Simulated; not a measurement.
BeSnN₂:
```
BeSnN2
1.0
    1.51818     0.87652     4.78968
   -1.51818     0.87652     4.78968
    0.00000    -1.75304     4.78968
Be Sn N
1 1 2
Direct
  0.00000   0.00000   0.00000
  0.50000   0.50000   0.50000
  0.74412   0.74412   0.74412
  0.25588   0.25588   0.25588
```

Relaxed with r²SCAN+D4.

Problem. Give charges and volumes of the independent atoms from Bader basins, r²SCAN+D4 (plane waves, PAW).

Solution. 

```tsv
atom	Bader charge (e)	Bader volume (Å³)
Be1	+1.75	1.9
Sn2	+2.17	10.0
N3	-1.96	13.2
```

Space group R-3m. The start of the workflow was typed in or built on a structure type; neither database checked (COD, Materials Project) lists it. Its standing as an ambient phase is unchecked. The cell was relaxed with r²SCAN+D4 under the symmetry of its start; its stability against distortions is not shown here. Scalar-relativistic: spin–orbit coupling is off unless named, which matters more the heavier the elements.

Potentials: the earlier of the program's two PAW sets. The files were generated under PBE; for other functionals the program regenerates the frozen cores, and for LDA and PBEsol the local potential too.
